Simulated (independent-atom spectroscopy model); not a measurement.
Simulated ion backscattering from a thin film (Rutherford cross sections with L'Ecuyer screening, mean atomic weights, no energy loss or resonances); ideal resolution, and atoms about as light as the ion give no peak. Conditions: 2 MeV ⁴He ions, scattering angle 170°.

Q: Which composition gives this spectrum?

```csv
energy (keV),relative intensity
725,3.6
1275,3.0
1709,20.6
1781,100.0
1844,32.2
```

In this model the signal per atom, relative to the largest, is 0.00942 for the peak at 725, 0.0470 for the peak at 1275, 0.320 for the peak at 1709, 0.518 for the peak at 1781, 1.00 for the peak at 1844.

A. Ba₁₂Ru₂Pt₂ClO₁₀
B. Ba₁₂Ru₂PtCl₂O₁₂
C. Ba₆Ru₂PtCl₂O₁₂
D. Ba₁₂Ru₄PtCl₄O₁₂

A: C. Assignments: 725 O, 1275 Cl, 1709 Ru, 1781 Ba, 1844 Pt. Intensity over signal per atom gives O 3.6/0.00942 ≈ 390, Cl 3.0/0.0470 ≈ 64, Ru 20.6/0.320 ≈ 64, Ba 100.0/0.518 ≈ 190, Pt 32.2/1.00 ≈ 32, in the ratio 12 : 2 : 2 : 6 : 1.
